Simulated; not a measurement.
The relaxed structure here is a generated cell of HfN: the first start was made by placing the elements on the sites of a structure type, and the end was not matched to a known phase here, so it may be hypothetical. Known forms of HfN include space group No. 225.

A relaxed structure of HfN. Space group Cmcm (No. 63). Calculation: PBE (plane waves to 420 eV, PAW, scalar-relativistic).

```cif
data_Hf2N2
_chemical_formula_sum 'Hf2 N2'
_space_group_name_H-M_alt 'P 1'
_space_group_IT_number 1
_cell_length_a 5.21175
_cell_length_b 5.21175
_cell_length_c 3.77790
_cell_angle_alpha 90.000
_cell_angle_beta 90.000
_cell_angle_gamma 134.100
loop_
_space_group_symop_operation_xyz
  'x, y, z'
loop_
_atom_site_label
_atom_site_type_symbol
_atom_site_fract_x
_atom_site_fract_y
_atom_site_fract_z
_atom_site_occupancy
Hf1 Hf 0.83247 0.16753 0.25000 1
Hf2 Hf 0.16753 0.83247 0.75000 1
N1 N 0.26587 0.73413 0.25000 1
N2 N 0.73413 0.26587 0.75000 1
```

| Quantity | Value |
|---|---|
| Volume per atom | 18.42 Å³ |
| Band gap | zero (metallic) |
| Density of states at the Fermi level | about 0.43 states/eV/atom (0.05 eV Fermi–Dirac broadening, 12×12×12 k-mesh) |
| Shortest distances | Hf–N 2.11 Å; N–N 2.79 Å; Hf–Hf 3.19 Å |
| k-mesh | 12×12×12 |

Band energies at high-symmetry points (eV from the Fermi level; labels of this space group; no spin-orbit coupling), from −5 eV up to 3.9 eV:

| point | energies |
|---|---|
| Γ | -4.24 -2.83 -2.13 -1.98 0.49 2.41 3.34 3.77 |
| Y | -4.99 -4.21 -3.01 -1.87 -1.08 0.37 3.10 3.15 |
| C0 | -4.84 -4.78 -4.62 -4.52 -3.69 -0.80 0.80 2.39 2.70 2.95 |
| Σ0 | -4.84 -4.78 -4.62 -4.52 -3.69 -0.80 0.80 2.39 2.70 2.95 |
| Z | -4.73 -4.73 -4.54 -4.54 -3.15 -3.15 -1.00 -1.00 3.20 3.20 3.73 3.73 |
| A0 | -3.96 -3.96 -2.90 -2.90 0.26 0.26 1.48 1.48 2.43 2.43 |
| E0 | -3.96 -3.96 -2.90 -2.90 0.26 0.26 1.48 1.48 2.43 2.43 |
| T | -4.65 -4.65 -4.48 -4.48 -3.40 -3.40 0.05 0.05 2.16 2.16 3.00 3.00 |

No spin polarisation in the result.

The run could not lower the symmetry of its start; a shaken copy of this end point relaxes with PBE to I4/mmm (No. 139), 0.07 eV/atom lower.
